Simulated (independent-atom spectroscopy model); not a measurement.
**X-ray reflectivity of TaN / ZrN / InP**

Simulated: specular X-ray reflectivity by Parratt recursion with Névot-Croce roughness and Henke factors; no beam divergence or background; θ is the grazing angle of incidence, not 2θ. Photon energy 8047.8 eV; layers from the top.

```
layer  density (g/cm³)  thickness (nm)  roughness of its top (nm)
  TaN            14.12            11.6                       0.34
  ZrN             6.25            1.75                       0.27
  InP             4.81       substrate                       0.33
```

(θ (°), log₁₀ R): (0.100, -0.01), (0.150, -0.02), (0.200, -0.03), (0.250, -0.04), (0.300, -0.05), (0.350, -0.08), (0.400, -0.11), (0.450, -0.19), (0.500, -0.39), (0.550, -0.89), (0.600, -1.72), (0.650, -1.53), (0.700, -1.40), (0.750, -1.53), (0.800, -1.84), (0.850, -2.35), (0.900, -2.66), (0.950, -2.44), (1.000, -2.29), (1.050, -2.30), (1.100, -2.45), (1.150, -2.73), (1.200, -3.12), (1.250, -3.34), (1.300, -3.16), (1.350, -2.98), (1.400, -2.93), (1.450, -3.01), (1.500, -3.22), (1.550, -3.59), (1.600, -4.02), (1.650, -3.88), (1.700, -3.57), (1.750, -3.42), (1.800, -3.43), (1.850, -3.59), (1.900, -3.93), (1.950, -4.55), (2.000, -4.62), (2.050, -4.10), (2.100, -3.87), (2.150, -3.82), (2.200, -3.94), (2.250, -4.24), (2.300, -4.86), (2.350, -5.42), (2.400, -4.65), (2.450, -4.32), (2.500, -4.23), (2.550, -4.30)

The reflectivity stays below one half from 0.5° on. Away from its ends the grid shows 6 minima deeper than 0.02 in log₁₀ R, and log₁₀ R is -4.3 at 2.55°.
